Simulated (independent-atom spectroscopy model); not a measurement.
# X-ray reflectivity of Be / MgO

Model calculation of the specular X-ray reflectivity by Parratt recursion with Névot-Croce roughness and Henke factors; no beam divergence or background; θ is the grazing angle of incidence, not 2θ. Photon energy 10000 eV; layers from the top.

```
layer  density (g/cm³)  thickness (nm)  roughness of its top (nm)
   Be             1.84            3.78                       0.96
  MgO             3.58       substrate                       0.68
```

```tsv
θ (°)	log₁₀ R
0.1	0.00
0.15	0.00
0.2	-0.01
0.25	-1.05
0.3	-1.80
0.35	-2.41
0.4	-3.00
0.45	-3.60
0.5	-4.00
0.55	-4.00
0.6	-3.91
0.65	-3.88
0.7	-3.90
0.75	-3.96
0.8	-4.05
0.85	-4.17
0.9	-4.31
0.95	-4.47
1	-4.65
1.05	-4.85
1.1	-5.06
1.15	-5.29
1.2	-5.52
1.25	-5.76
1.3	-5.98
1.35	-6.17
1.4	-6.33
1.45	-6.45
1.5	-6.57
1.55	-6.67
1.6	-6.78
1.65	-6.90
1.7	-7.03
1.75	-7.17
1.8	-7.32
1.85	-7.49
1.9	-7.66
1.95	-7.83
2	-8.01
2.05	-8.20
```

The reflectivity stays below one half from 0.25° on. Away from its ends the grid shows 1 minimum deeper than 0.02 in log₁₀ R, and log₁₀ R is -8.2 at 2.05°.
